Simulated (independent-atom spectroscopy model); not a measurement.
## X-ray reflectivity of InP / C / CaF₂ / SiC

Simulated: specular X-ray reflectivity by Parratt recursion with Névot-Croce roughness and Henke factors; no beam divergence or background; θ is the grazing angle of incidence, not 2θ. Photon energy 8047.8 eV; layers from the top.

```csv
layer,density (g/cm³),thickness (nm),roughness of its top (nm)
InP,4.54,41.2,0.43
C,2.13,25.2,0.61
CaF₂,3.03,17.8,0.84
SiC,3.21,substrate,0.57
```

(θ (°), log₁₀ R): (0.060, -0.02), (0.070, -0.02), (0.080, -0.02), (0.090, -0.02), (0.100, -0.03), (0.110, -0.03), (0.120, -0.03), (0.130, -0.04), (0.140, -0.04), (0.150, -0.04), (0.160, -0.05), (0.170, -0.05), (0.180, -0.06), (0.190, -0.06), (0.200, -0.07), (0.210, -0.08), (0.220, -0.08), (0.230, -0.09), (0.240, -0.11), (0.250, -0.12), (0.260, -0.14), (0.270, -0.17), (0.280, -0.23), (0.290, -0.32), (0.300, -0.50), (0.310, -0.76), (0.320, -0.79), (0.330, -0.74), (0.340, -0.88), (0.350, -1.23), (0.360, -1.45), (0.370, -1.31), (0.380, -1.25), (0.390, -1.29), (0.400, -1.35), (0.410, -1.45), (0.420, -1.62), (0.430, -1.84), (0.440, -1.98), (0.450, -1.90), (0.460, -1.74), (0.470, -1.63), (0.480, -1.63), (0.490, -1.75), (0.500, -2.04), (0.510, -2.45), (0.520, -2.44), (0.530, -2.17), (0.540, -2.06), (0.550, -2.08)

The reflectivity stays below one half from 0.29° on. Away from its ends the grid shows 4 minima deeper than 0.02 in log₁₀ R, and log₁₀ R is -2.1 at 0.55°.
